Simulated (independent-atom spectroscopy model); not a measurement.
Simulated: angle-resolved photoelectron peak ratio of a uniform film on a substrate, with effective attenuation lengths from TPP-2M inelastic mean free paths (nominal band gaps) corrected for elastic scattering by the single-scattering albedo, Dirac-Hartree-Slater cross sections, magic-angle geometry in the dipole approximation. Angles are from the surface normal. Film SnO₂ (6.62 g/cm³) on SiO₂ (2.2 g/cm³), photon energy 1486.7 eV, peaks Sn 3d5/2 (film) and Si 2s (substrate).

Attenuation lengths: 1.50 nm for the film peak in the film, 1.91 nm for the substrate peak in the film and 3.46 nm in the substrate.

Q: The model is R = R∞·[1 − exp(−d/(L_f cos θ))]/exp(−d/(L_s cos θ)), with L_f and L_s the lengths of the film and substrate peaks in the film, and R∞ = 7.900 the ratio of the two bulk signals. How thick is the film?

```
emission angle (°)  film/substrate ratio
                 0                  7.30
                10                  7.44
                20                  7.90
                30                  8.77
                40                  10.3
                45                  11.5
                50                  13.2
                55                  15.6
```

A: d = 1.1 nm. At normal emission 1 − exp(−d/L_f) = 0.520 and exp(−d/L_s) = 0.562, which gives R ≈ 7.30.
